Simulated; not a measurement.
**Notes on FeCo$_{3}$**

```yaml
crystal:
  lattice:
    - [2.91066, 0.00000, 0.00000]
    - [1.45533, -4.80552, 0.00000]
    - [0.00000, 0.00000, -7.73459]
  atoms:
    - { symbol: Fe, position: [0.76100, 0.47800, 0.75000] }
    - { symbol: Fe, position: [0.23900, 0.52200, 0.25000] }
    - { symbol: Co, position: [0.43070, 0.13860, 0.75000] }
    - { symbol: Co, position: [0.56930, 0.86140, 0.25000] }
    - { symbol: Co, position: [0.13730, 0.72540, 0.94190] }
    - { symbol: Co, position: [0.86270, 0.27460, 0.44190] }
    - { symbol: Co, position: [0.86270, 0.27460, 0.05810] }
    - { symbol: Co, position: [0.13730, 0.72540, 0.55810] }
```

Single point with r2SCAN, no spin polarisation. Cutoff 500 eV, PAW datasets, 10×10×4 Γ-centred k mesh, fermi-dirac filling (width 0.0856 eV).

How is the charge shared?

Bader charges in e: Fe +0.01, Co -0.00. In the mean Fe gives up most and Co takes most.

What happens at the Fermi level?

It is a metal, with about 26 states/eV a cell as the mean within 0.25 eV of the Fermi level, mostly Co d (74 %) and Fe d (24 %).

Is it stable against the elements?

1.36 eV an atom against the elements' usual phases (free molecules for gases, crystals otherwise, with no correction for O₂ or N₂), so at this geometry it isn't bound against them. Relaxing would lower it.

What does the stress say?

The pressure is -30.8 GPa (compression positive), so with the atoms held at these fractions the cell would first shrink; the forces are large, so a full relaxation may end otherwise. The principal stresses -31.8, -31.1, -29.6 GPa differ, so its shape would change too.

Origin: a known structure type with other elements, at an estimated volume, so it need not be a known compound. Caveats: no spin polarisation, so a magnetic state may lie lower; atoms or cell far from equilibrium.

The run behind this (8 atoms in its input) took 3.9 min of wall time on one thread (processor not recorded). The program was a development build.
